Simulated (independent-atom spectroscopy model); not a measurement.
# X-ray reflectivity of Al₂O₃ / GaP / Sc / SiC

Simulated: specular X-ray reflectivity by Parratt recursion with Névot-Croce roughness and Henke factors; no beam divergence or background; θ is the grazing angle of incidence, not 2θ. Photon energy 8047.8 eV; layers from the top.

| layer | density (g/cm³) | thickness (nm) | roughness of its top (nm) |
| --- | --- | --- | --- |
| Al₂O₃ | 3.5 | 9.52 | 0.55 |
| GaP | 3.81 | 6.66 | 0.46 |
| Sc | 2.59 | 34.5 | 0.7 |
| SiC | 3.21 | substrate | 0.68 |

| θ (°) | log₁₀ R |
| --- | --- |
| 0.07 | 0.00 |
| 0.09 | 0.00 |
| 0.11 | 0.00 |
| 0.13 | -0.01 |
| 0.15 | -0.01 |
| 0.17 | -0.01 |
| 0.19 | -0.01 |
| 0.21 | -0.02 |
| 0.23 | -0.05 |
| 0.25 | -0.08 |
| 0.27 | -0.35 |
| 0.29 | -0.37 |
| 0.31 | -0.65 |
| 0.33 | -1.14 |
| 0.35 | -1.27 |
| 0.37 | -1.65 |
| 0.39 | -2.16 |
| 0.41 | -1.75 |
| 0.43 | -1.74 |
| 0.45 | -1.96 |
| 0.47 | -1.92 |
| 0.49 | -1.83 |
| 0.51 | -1.98 |
| 0.53 | -2.35 |
| 0.55 | -2.50 |
| 0.57 | -2.46 |
| 0.59 | -2.70 |
| 0.61 | -3.13 |
| 0.63 | -2.84 |
| 0.65 | -2.63 |
| 0.67 | -2.72 |
| 0.69 | -2.87 |
| 0.71 | -2.76 |
| 0.73 | -2.67 |
| 0.75 | -2.79 |
| 0.77 | -3.08 |
| 0.79 | -3.23 |
| 0.81 | -3.17 |
| 0.83 | -3.31 |
| 0.85 | -3.73 |
| 0.87 | -3.77 |
| 0.89 | -3.46 |
| 0.91 | -3.43 |
| 0.93 | -3.60 |
| 0.95 | -3.58 |
| 0.97 | -3.40 |
| 0.99 | -3.39 |
| 1.01 | -3.58 |
| 1.03 | -3.81 |
| 1.05 | -3.78 |

The reflectivity stays below one half from 0.27° on. Away from its ends the grid shows 9 minima deeper than 0.02 in log₁₀ R, and log₁₀ R is -3.8 at 1.05°.
